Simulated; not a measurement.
KI (rock salt, Fm-3m) under volume change, the unnamed program at the PBEsol level (PAW), scaled uniformly.

| V (Å³/atom) | E − E(relaxed) (meV/atom) | P (GPa) | gap on the k-mesh (eV) |
|---|---|---|---|
| 39.134 | 16.0 | 1.45 | 4.10 |
| 40.424 | 6.7 | 0.88 | 4.01 |
| 41.714 | 1.6 | 0.40 | 3.94 |
| 43.004 | 0.0 | 0.00 | 3.87 |
| 44.294 | 1.4 | -0.33 | 3.81 |
| 45.584 | 5.2 | -0.61 | 3.75 |
| 46.874 | 11.1 | -0.85 | 3.70 |

### Question
What does a third-order Birch–Murnaghan fit give for V₀, B₀ and B′?

### Answer
V₀ = 43.00 Å³/atom, B₀ = 12.2 GPa, B′ = 5.0.

### Question
How does the gap respond to pressure near equilibrium?

### Answer
dE_g/d ln V ≈ -2.2 eV, so dE_g/dP = −(dE_g/d ln V)/B₀ ≈ 180 meV/GPa (for the gap sampled on this mesh).

Symmetry was held in the PBEsol relaxation. Spin–orbit coupling is left out wherever it is not named.

Potentials: the later of the program's two PAW sets.
